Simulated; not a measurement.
## How far is this Cr2Ge6Mo from the hull?

All numbers below come from DFT PBE, scalar-relativistic, plane waves, PAW. Settings: cutoff 420 eV, Γ-centred meshes spaced at most about 0.3 Å⁻¹, and about 0.25 Å⁻¹ or finer for metals (2π included), Gaussian smearing. No spin polarisation.

The zero of energy is the elements' standard structures at the same level; no fitted shifts are applied.

These are static total energies at zero pressure.

The competitors are the elements and 5 reference phases of this chemical system (from databases or known types: Cr5Ge3, CrMo, Ge2Mo, Ge3Mo5, GeMo3), relaxed at the same level; other known phases may be missing.

The candidate was reached from: Cr/Mo ordered on a cell of Ge2Mo.

```cif
data_structure
_symmetry_space_group_name_H-M 'Immm'
_symmetry_Int_Tables_number 71
_cell_length_a 3.2746
_cell_length_b 8.1438
_cell_length_c 9.8026
_cell_angle_alpha 90.000
_cell_angle_beta 90.000
_cell_angle_gamma 90.000
_cell_volume 261.41
loop_
_atom_site_label
_atom_site_type_symbol
_atom_site_symmetry_multiplicity
_atom_site_Wyckoff_symbol
_atom_site_fract_x
_atom_site_fract_y
_atom_site_fract_z
_atom_site_occupancy
Cr1 Cr 4 i 0.50000 0.50000 0.83342 1
Ge1 Ge 4 g 0.00000 0.34205 0.00000 1
Ge2 Ge 8 l 0.00000 0.33862 0.32944 1
Mo1 Mo 2 a 0.00000 0.00000 0.00000 1
```

Problem. Where does it stand against these competitors?

Solution. Not stable. Its formation energy is 0.005 eV/atom. The lowest competing mixture at this composition is this:

```tsv
phase	space group	source	share of atoms	ΔE_f (eV/atom)
Cr	-	element	0.2222	-0.0003
Ge	-	element	0.4444	-0.0032
Ge2Mo	Pnma (No. 62)	Materials Project	0.3333	-0.162
```

The lowest database cells of Cr (-0.0003) and Ge (-0.0032) lie slightly below the reference, hence the non-zero entries.

The mixture lies at -0.055 eV/atom, and the candidate lies 60 meV/atom above it. The candidate matches no cell in the subsets of the Crystallography Open Database and the Materials Project at hand. It is metastable at best. Whether it is a true minimum wasn't tested by phonons. It holds Ge–Ge bonds in all directions (shortest 2.57 Å).
